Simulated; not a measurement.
### Question
Each is relaxed and computed with PBE (plane waves, PAW). Which is the only one with a gap?
A) ZrSi2, MoSi2 or CaC2 type
B) ZrGe2, P6/mmm (Zr on 1a, Ge on 2d)
C) ZrB2, P6/mmm (Zr on 1a, B on 2d)
D) Ca3Zr2S7, Cmc2_1 (Pearson symbol oS48)

### Answer
D, Ca3Zr2S7, Cmc2_1 (Pearson symbol oS48). Ca3Zr2S7: gap 1.42 eV; ZrSi2: metal; ZrGe2: metal; ZrB2: metal. Constructed cells (a structure type filled with these elements, in neither database checked): ZrSi2, MoSi2 or CaC2 type; ZrGe2, P6/mmm (Zr on 1a, Ge on 2d). Typed or built starts, not in the databases checked: Ca3Zr2S7, Cmc2_1 (Pearson symbol oS48). All cells were relaxed under the symmetry of their starts (and spin orders); stability against distortions was not tested throughout. Rows with no word on spin ran without spin polarisation. Scalar-relativistic: spin–orbit coupling is off unless named, which matters more the heavier the elements.

Potentials: the later of the program's two PAW sets.
